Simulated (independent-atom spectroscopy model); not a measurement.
# Neutron scattering length density of BaTl₂

Material: BaTl₂, density 8.66 g/cm³ (from a DFT-relaxed cell). Computed from tabulated neutron scattering lengths and cross sections; absorption goes as the wavelength, and magnetic scattering is left out.

Input settings:

```yaml
task: "neutron"
elements: ["Ba", "Tl"]
counts: [1, 2]
density: 8.66   # g/cm^3
wavelength: 2.5   # A
hydrogen: "none present"
```

Wavelength 2.5 Å.

```
Scattering length density                                : 2.16 × 10⁻⁶ Å⁻²
Critical q                                               : 0.0104 Å⁻¹
Absorption coefficient                                   : 0.106 cm⁻¹
Incoherent coefficient                                   : 0.00544 cm⁻¹
N × coherent cross section (no crystal structure)        : 0.216 cm⁻¹
1/e length, absorption and incoherent                    : 90.0 mm
X-ray scattering length density at Cu Kα (rₑNΣf₁, Henke) : 56.4 × 10⁻⁶ Å⁻²
```
